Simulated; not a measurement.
The relaxed structure here is a generated cell of VSi2: the first start was made by placing the elements on the sites of a structure type, and the end was not matched to a known phase here, so it may be hypothetical.

One stationary structure of VSi2. Calculation: PBEsol (plane waves to 420 eV, PAW, scalar-relativistic).

```
CELL_PARAMETERS angstrom
      2.03862     1.17700     5.99360
     -2.03862     1.17700     5.99360
      0.00000    -2.35399     5.99360
ATOMIC_POSITIONS crystal
  V  0.77247 0.77247 0.77247
  V  0.22753 0.22753 0.22753
  Si 0.09250 0.09250 0.09250
  Si 0.63382 0.63382 0.63382
  Si 0.90750 0.90750 0.90750
  Si 0.36618 0.36618 0.36618
```

Q: Find the space group and the Wyckoff positions (tolerance 0.01 Å).

A: Space group R-3m, hexagonal axes (No. 166); a = 4.0772 Å, b = 4.0772 Å, c = 17.9808 Å, α = 90.00°, β = 90.00°, γ = 120.00°

```csv
atom,site,symmetry,x,y,z
V,6c,3m,0.0000,0.0000,0.2275
Si,6c,3m,0.0000,0.0000,0.0925
Si,6c,3m,0.0000,0.0000,0.3662
```

Q: Give the shortest distances between elements (the closest pairs, up to four, under 3.6 Å).

A: Si–V 2.37 Å; Si–Si 2.59 Å; V–V 3.21 Å.

The volume per atom comes out as 14.38 Å³ and the density comes out as 4.12 g/cm³. The band gap comes out as zero (metallic) and the density of states at the Fermi level comes out as about 0.85 states/eV/atom (0.05 eV Fermi–Dirac broadening, 13×13×13 k-mesh).

No spin polarisation in the result. A magnetic state may lie lower.

The run could not lose the symmetry of its start, so the end can be a saddle point.

It was reached from a disturbed copy of a Fm-3m (No. 225) cell (AFLOW prototype AB2_cF12_225_a_c (C1, as in CaF2)), against which it lies -0.20 eV/atom.
